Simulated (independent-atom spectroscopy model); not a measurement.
X-ray reflectivity of Au / Sc / Be / BaTiO₃ / Si

Simulated: specular X-ray reflectivity by Parratt recursion with Névot-Croce roughness and Henke factors; no beam divergence or background; θ is the grazing angle of incidence, not 2θ. Photon energy 8047.8 eV; layers from the top.

```tsv
layer	density (g/cm³)	thickness (nm)	roughness of its top (nm)
Au	16.87	5.78	0.4
Sc	2.9	49.6	0.5
Be	1.84	9.99	0.54
BaTiO₃	5.46	33.5	0.77
Si	2.33	substrate	0.19
```

(θ (°), log₁₀ R): (0.060, -0.01), (0.070, -0.01), (0.080, -0.01), (0.090, -0.02), (0.100, -0.02), (0.110, -0.02), (0.120, -0.02), (0.130, -0.02), (0.140, -0.03), (0.150, -0.03), (0.160, -0.03), (0.170, -0.03), (0.180, -0.04), (0.190, -0.04), (0.200, -0.04), (0.210, -0.05), (0.220, -0.05), (0.230, -0.05), (0.240, -0.06), (0.250, -0.07), (0.260, -0.08), (0.270, -0.07), (0.280, -0.08), (0.290, -0.10), (0.300, -0.12), (0.310, -0.09), (0.320, -0.10), (0.330, -0.13), (0.340, -0.16), (0.350, -0.16), (0.360, -0.14), (0.370, -0.15), (0.380, -0.18), (0.390, -0.21), (0.400, -0.21), (0.410, -0.21), (0.420, -0.22), (0.430, -0.23), (0.440, -0.26), (0.450, -0.30), (0.460, -0.30), (0.470, -0.29), (0.480, -0.31), (0.490, -0.35), (0.500, -0.38), (0.510, -0.40), (0.520, -0.43), (0.530, -0.44), (0.540, -0.44), (0.550, -0.47)

The reflectivity stays below one half from 0.48° on. Away from its ends the grid shows 2 minima deeper than 0.02 in log₁₀ R, and log₁₀ R is -0.5 at 0.55°.
